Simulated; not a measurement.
ZrCo6Ge6:
```cif
data_Co6Ge6Zr
_chemical_formula_sum 'Ge6 Zr1 Co6'
_space_group_name_H-M_alt 'P6/mmm'
_space_group_IT_number 191
_space_group_name_Hall '-P 6 2'
_cell_length_a 5.02316
_cell_length_b 5.02316
_cell_length_c 7.67921
_cell_angle_alpha 90.000
_cell_angle_beta 90.000
_cell_angle_gamma 120.000
loop_
_atom_site_label
_atom_site_type_symbol
_atom_site_symmetry_multiplicity
_atom_site_Wyckoff_symbol
_atom_site_fract_x
_atom_site_fract_y
_atom_site_fract_z
_atom_site_occupancy
Ge1 Ge 2 c 0.33333 0.66667 0.00000 1
Ge2 Ge 2 e 0.00000 0.00000 0.34034 1
Zr1 Zr 1 a 0.00000 0.00000 0.00000 1
Co1 Co 6 i 0.50000 0.50000 0.25041 1
Ge3 Ge 2 d 0.33333 0.66667 0.50000 1
```

This is the r²SCAN-relaxed structure.

Problem. All from the unnamed program at the r²SCAN level (PAW), unless another level is named. Predict the density of states at the Fermi level.

Solution. 0.56 states/eV per atom (mean over ±0.08 eV).

Problem. And the formation energy from the elements (no fitted shifts)?

Solution. -0.18 eV/atom.

Problem. Next, the gap with spin–orbit coupling?

Solution. none (metallic).

The workflow started from an entry of the Crystallography Open Database (COD). Its standing as an ambient phase is unchecked. The r²SCAN relaxation kept the symmetry of its start; its stability against distortions is not shown here. The workflow began spin-polarised and lost its moments. The references are the lowest solids computed at this level, not always the standard phases. Spin–orbit coupling is left out wherever it is not named.

Potentials: the later of the program's two PAW sets.
